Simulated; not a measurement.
GaAs in space group Pa-3 (No. 205; Ga on 8c, As on 8c) at seven volumes, plane-wave PAW PBEsol, cubic cell held fixed and atoms relaxed at each. One row is withheld.

| V (Å³/atom) | P (GPa) |
|---|---|
| 18.908 | ? |
| 19.532 | 4.82 |
| 20.155 | 2.20 |
| 20.778 | 0.00 |
| 21.402 | -1.85 |
| 22.025 | -3.41 |
| 22.648 | -4.72 |

Q: Fit the shown pressures and predict the withheld one.

A: P = (3/2)B₀(x^(7/2) − x^(5/2))[1 + (3/4)(B′ − 4)(x − 1)] with x = (V₀/V)^(2/3). Least squares on the six rows gives V₀ = 20.778 Å³/atom, B₀ = 67.2 GPa, B′ = 4.76. At V = 18.908, x = 1.0649 and P = 7.94 GPa. The run itself gave 7.92 GPa.

The first step of the workflow began from a Materials Project structure, measured or hypothetical; the Crystallography Open Database copy checked does not list it. It is not the phase usual at ambient conditions (space group No. 216). The cell was relaxed with PBEsol under the symmetry of its start; whether a distortion lowers the energy is not shown.

Potentials: the earlier of the program's two PAW sets. The files were generated under PBE; for other functionals the program regenerates the frozen cores, and for LDA and PBEsol the local potential too.
